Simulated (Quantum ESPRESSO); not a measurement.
```
GaAlN2
1.0
    3.08011     0.00000     0.00000
    0.00000     3.08011     0.00000
    0.00000     0.00000     4.33542
N Al Ga
2 1 1
Direct
  0.50000   0.00000   0.73948
  0.00000   0.50000   0.26052
  0.50000   0.50000   0.50000
  0.00000   0.00000   0.00000
```

The PBEsol cell relaxed from Materials Project entry mp-1008556 was given an isotropic strain of -2 % on all lattice vectors, and the atoms were relaxed again.

**Question.** What does norm-conserving PBE (stringent potentials; Quantum ESPRESSO, 114 Ry, without SOC) give for the electronic structure near the Fermi level?

**Answer.** The PBE gap is direct, 3.31 eV at Γ. Spin-orbit splittings are left out.

The structure is a Materials Project entry; no match was found in the copy of COD used, and its stability was not checked.
